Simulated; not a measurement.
The relaxed structure here is a generated cell of W: the first start was made by placing the elements on the sites of a structure type, and the end was not matched to a known phase here, so it may be hypothetical. Known forms of W include space group No. 229.

One stationary structure of W. Space group Fm-3m (No. 225), fcc (Cu type). The numbers are results of PBEsol (plane waves to 420 eV, PAW, scalar-relativistic), not measurements.

```cif
data_W
_chemical_formula_sum 'W1'
_space_group_name_H-M_alt 'P 1'
_space_group_IT_number 1
_cell_length_a 2.82692
_cell_length_b 2.82692
_cell_length_c 2.82692
_cell_angle_alpha 60.000
_cell_angle_beta 60.000
_cell_angle_gamma 60.000
loop_
_space_group_symop_operation_xyz
  'x, y, z'
loop_
_atom_site_label
_atom_site_type_symbol
_atom_site_fract_x
_atom_site_fract_y
_atom_site_fract_z
_atom_site_occupancy
W1 W 0.00000 0.00000 0.00000 1
```

```json
{
  "volume_per_atom": "15.97 Å³",
  "density": "19.11 g/cm³",
  "band_gap": "no gap (metallic)",
  "Density of states at the Fermi level": "about 1.3 states/eV/atom (0.05 eV Fermi–Dirac broadening, 20×20×20 k-mesh)",
  "shortest_distances": "W–W 2.83 Å",
  "k-mesh": "20×20×20"
}
```

Band energies at high-symmetry points (eV from the Fermi level; labels of this space group; no spin-orbit coupling), from −5 eV up to 2.4 eV:

| point | energies |
|---|---|
| Γ | -0.59 -0.59 -0.59 |
| X | -4.68 |
| U | -4.51 -3.37 -0.06 |
| K | -4.51 -3.37 -0.06 |
| L | -0.83 -0.83 0.76 |
| W | -3.86 -2.05 -2.05 1.31 |

No spin polarisation in the result.

The run could not lower the symmetry of its start; a shaken copy of this end point relaxes with PBEsol to Im-3m (No. 229), 0.49 eV/atom lower.
